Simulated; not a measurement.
A starting guess for Si:

```yaml
crystal:
  lattice:
    - [0.00000, 2.71500, 2.71500]
    - [2.71500, 0.00000, 2.71500]
    - [2.71500, 2.71500, 0.00000]
  atoms:
    - { symbol: Si, position: [0.50000, 0.50000, 0.50000] }
    - { symbol: Si, position: [0.75000, 0.75000, 0.75000] }
```

Task: What pressure does LDA (plane waves, PAW) find here?

Result: -1.4 GPa.

Task: Cell and atoms are relaxed under the start's symmetry. What changes?

Result: The volume shrinks by 1.5 % and the energy changes by -1 meV/atom; space group Fd-3m. Structure at the end of this first relaxation, on an 8×8×8 k-mesh:
```yaml
crystal:
  lattice:
    - [0.00000, 2.70105, 2.70105]
    - [2.70105, 0.00000, 2.70105]
    - [2.70105, 2.70105, 0.00000]
  atoms:
    - { symbol: Si, position: [0.50000, 0.50000, 0.50000] }
    - { symbol: Si, position: [0.75000, 0.75000, 0.75000] }
```

Symmetry was held in the LDA relaxation.

Potentials: the later of the program's two PAW sets.
